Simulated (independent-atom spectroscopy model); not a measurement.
Simulated: specular X-ray reflectivity by Parratt recursion with Névot-Croce roughness and Henke factors; no beam divergence or background; θ is the grazing angle of incidence, not 2θ. Photon energy 10000 eV (λ = 1.2398 Å).

**Question.** A film of La lies on Si (density 2.33 g/cm³, roughness 0.21 nm). What thickness, density and surface roughness give this curve?

(θ (°), log₁₀ R): (0.100, -0.05), (0.150, -0.08), (0.200, -0.17), (0.250, -0.39), (0.300, -0.90), (0.350, -1.89), (0.400, -1.87), (0.450, -1.80), (0.500, -2.10), (0.550, -2.79), (0.600, -3.00), (0.650, -2.65), (0.700, -2.66), (0.750, -3.00), (0.800, -3.71), (0.850, -3.59), (0.900, -3.25), (0.950, -3.27), (1.000, -3.60), (1.050, -4.32), (1.100, -4.10), (1.150, -3.74), (1.200, -3.74), (1.250, -4.05), (1.300, -4.79), (1.350, -4.58), (1.400, -4.16), (1.450, -4.13), (1.500, -4.43), (1.550, -5.18), (1.600, -5.04), (1.650, -4.56), (1.700, -4.49), (1.750, -4.75), (1.800, -5.50), (1.850, -5.51), (1.900, -4.93), (1.950, -4.82), (2.000, -5.05), (2.050, -5.76), (2.100, -6.02), (2.150, -5.30), (2.200, -5.14), (2.250, -5.32), (2.300, -5.98), (2.350, -6.58), (2.400, -5.66), (2.450, -5.45), (2.500, -5.59), (2.550, -6.18)

**Answer.** The curve was made with thickness 13.8 nm, density 5.57 g/cm³ and roughness 0.31 nm. In a fit the fringe spacing fixes the thickness, the fringe contrast, and the critical angle where the film's is the higher one, the density, and the decay at high angle the roughness. Three successive clear minima on this grid, from 1.85° to 2.35°, give λ/(2Δsin θ) ≈ 14 nm without a refraction correction.
